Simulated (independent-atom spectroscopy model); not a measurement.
## X-ray reflectivity of Nb / Si

Calculated: specular X-ray reflectivity by Parratt recursion with Névot-Croce roughness and Henke factors; no beam divergence or background; θ is the grazing angle of incidence, not 2θ. Photon energy 10000 eV; layers from the top.

| layer | density (g/cm³) | thickness (nm) | roughness of its top (nm) |
| --- | --- | --- | --- |
| Nb | 7.85 | 32.7 | 0.56 |
| Si | 2.33 | substrate | 0.54 |

(θ (°), log₁₀ R): (0.070, -0.01), (0.090, -0.01), (0.110, -0.01), (0.130, -0.02), (0.150, -0.02), (0.170, -0.02), (0.190, -0.03), (0.210, -0.04), (0.230, -0.04), (0.250, -0.05), (0.270, -0.07), (0.290, -0.11), (0.310, -0.29), (0.330, -0.81), (0.350, -0.70), (0.370, -1.50), (0.390, -1.26), (0.410, -1.11), (0.430, -1.55), (0.450, -2.27), (0.470, -1.62), (0.490, -1.54), (0.510, -1.90), (0.530, -2.76), (0.550, -2.17), (0.570, -1.90), (0.590, -2.04), (0.610, -2.63), (0.630, -3.03), (0.650, -2.38), (0.670, -2.24), (0.690, -2.47), (0.710, -3.16), (0.730, -3.24), (0.750, -2.67), (0.770, -2.56), (0.790, -2.80), (0.810, -3.51), (0.830, -3.55), (0.850, -2.97)

The reflectivity stays below one half from 0.33° on. Away from its ends the grid shows 7 minima deeper than 0.02 in log₁₀ R, and log₁₀ R is -3.0 at 0.85°.
